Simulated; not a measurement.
C:
```cif
data_C6
_chemical_formula_sum 'C6'
_space_group_name_H-M_alt 'P 1'
_space_group_IT_number 1
_cell_length_a 6.37869
_cell_length_b 6.37869
_cell_length_c 6.37869
_cell_angle_alpha 22.631
_cell_angle_beta 22.631
_cell_angle_gamma 22.631
loop_
_space_group_symop_operation_xyz
  'x, y, z'
loop_
_atom_site_label
_atom_site_type_symbol
_atom_site_fract_x
_atom_site_fract_y
_atom_site_fract_z
_atom_site_occupancy
C1 C 0.73567 0.73567 0.73567 1
C2 C 0.81935 0.81935 0.81935 1
C3 C 0.18065 0.18065 0.18065 1
C4 C 0.26433 0.26433 0.26433 1
C5 C 0.95879 0.95879 0.95879 1
C6 C 0.04121 0.04121 0.04121 1
```

Relaxed with plane-wave PAW PBEsol. Indices refer to the conventional cell of R-3m, a = b = 2.503 Å, c = 18.638 Å, α = β = 90.00°, γ = 120.00°.

### Question
Simulate the powder diffraction pattern (Cu Kα, λ = 1.54184 Å; lines above 1 %) up to 2θ = 90°.

### Answer
Simulated powder pattern, Cu Kα, λ = 1.54184 Å (kinematic, ideal powder, no thermal factors, no anomalous dispersion; the 30 strongest lines at most, above 1 %, up to 2θ = 90°):

| 2θ (°) | d (Å) | I/Imax (%) | hkl |
|---|---|---|---|
| 41.96 | 2.153 | 100 | (1 0 -1 1) |
| 42.83 | 2.111 | 31 | (0 1 -1 2) |
| 43.71 | 2.071 | 75 | (0009) |
| 46.19 | 1.966 | 66 | (1 0 -1 4) |
| 48.58 | 1.874 | 14 | (0 1 -1 5) |
| 54.59 | 1.681 | 1.4 | (1 0 -1 7) |
| 58.12 | 1.587 | 7.3 | (0 1 -1 8) |
| 66.11 | 1.413 | 13 | (1 0 -1 10) |
| 70.55 | 1.335 | 6.1 | (0 1 -1 11) |
| 76.04 | 1.252 | 56 | (1 1 -2 0) |
| 80.28 | 1.196 | 33 | (1 0 -1 13) |
| 85.62 | 1.134 | 21 | (0 1 -1 14) |

The start of the workflow was typed in or built on a structure type; the Crystallography Open Database files this formula in space group No. 166, but the cells were not matched. It is not the phase usual at ambient conditions (space group No. 194, 227). Symmetry was held in the PBEsol relaxation; of distortions, only those at the zone centre were tested.

Potentials: the later of the program's two PAW sets.
